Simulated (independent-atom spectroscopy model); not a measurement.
# Data sheet for Na₃AlAs₂ from an independent-atom model

Density 2.826 g/cm³ (from a DFT-relaxed cell); formula mass 246 g/mol; mass fractions Na 28.1 %, Al 11.0 %, As 61.0 %.

**Photoelectron survey.** Simulated survey. Each area is atoms × Dirac-Hartree-Slater cross section × dipole angular factor (unpolarised light) × TPP-2M mean free path, with flat transmission and tabulated elemental binding energies, so there are no chemical shifts. The TPP-2M gap parameter is set to 0, which shortens the paths if the solid is an insulator. Listed are full shells bound by more than 14 eV, with kinetic energy above 150 eV and area above 1 % of the strongest (a doublet is listed only if both partners pass the cuts on binding and kinetic energy, and then whole if its stronger partner passes 1 %); Auger lines and the 2s levels of N, O and F are left out, and shallow levels are bands in real solids.

Conditions: photon energy 1253.6 eV, 90° between source and analyser.

| binding energy (eV) | assignment | relative intensity |
| --- | --- | --- |
| 30.5 | Na 2p | 8.2 |
| 41.7 | As 3d | 52.7 |
| 63.5 | Na 2s | 18.3 |
| 72.6 | Al 2p | 7.4 |
| 117.8 | Al 2s | 10.3 |
| 141.2 | As 3p3/2 | 66.5 |
| 146.2 | As 3p1/2 | 34.1 |
| 204.7 | As 3s | 31.3 |
| 1070.8 | Na 1s | 100.0 |

**X-ray fluorescence.** Simulated primary fluorescence of a thick homogeneous sample (Sherman equation, xraylib cascade cross sections); no secondary enhancement or detector response. Only a fixed set of main lines is modelled (Kα, Kβ; from Sc Lℓ, Lη, Lα, Lβ1-4,6,15, Lγ1-3; from Gd Mα and Mβ, which are rough), and Siegbahn partners within 80 eV are merged at their weighted mean. Lines under 1 keV or 0.3 % are left out.

Conditions: 59.54 keV photons, incidence 90°, take-off 30° from the surface.

```
energy (keV)  assignment  relative intensity  depth (μm)
      10.532    As Kα1,2               100.0          62
      11.724    As Kβ1,3                19.5          82
      11.864      As Kβ2                0.75          85
```

The depth is the 1/e sampling depth of each line in this geometry.

**Photon attenuation.** Mixture-rule values, computed from tabulated elemental coefficients (Elam et al. 2002): photoabsorption, coherent and incoherent scattering.

```csv
hν (keV),μ/ρ (cm²/g),half-value layer (mm),photo (%),coherent (%),incoherent (%)
1.6,4253,0.000577,99.9,0.1,0.0
6.47,108.2,0.0227,98.2,1.8,0.1
30,9.504,0.258,95.7,2.9,1.3
40,4.295,0.571,92.8,4.1,3.1
80,0.7004,3.50,73.5,7.8,18.8
100,0.4271,5.74,61.5,8.6,29.9
140.5,0.2334,10.5,40.3,8.4,51.2
198,0.1534,16.0,21.9,6.7,71.4
200,0.1518,16.2,21.4,6.7,71.9
356,0.09958,24.6,6.1,3.3,90.5
```

**X-ray optical constants.** Calculated from Henke scattering factors for independent atoms, n = 1 − δ + iβ; rough below about 100 eV and near edges. The attenuation length counts photoabsorption alone, and no critical angle is given where β exceeds 0.3 δ.

```tsv
hν (eV)	δ	β	attenuation length (μm)	critical angle (°)
91.84	1.143e-02	2.429e-02	0.0442	–
231	6.331e-03	4.175e-03	0.102	–
877	5.331e-04	6.958e-05	1.62	1.87
2293.2	1.012e-04	2.164e-05	1.99	0.815
4510.8	2.656e-05	1.782e-06	12.3	0.418
6403.8	1.301e-05	4.747e-07	32.5	0.292
7240	1.013e-05	2.978e-07	45.8	0.258
8020	8.219e-06	2.017e-07	61.0	0.232
12398.4	3.340e-06	2.342e-07	34.0	0.148
22162.9	1.095e-06	2.753e-08	162	0.0848
```

The total electron density is 0.775 per Å³.
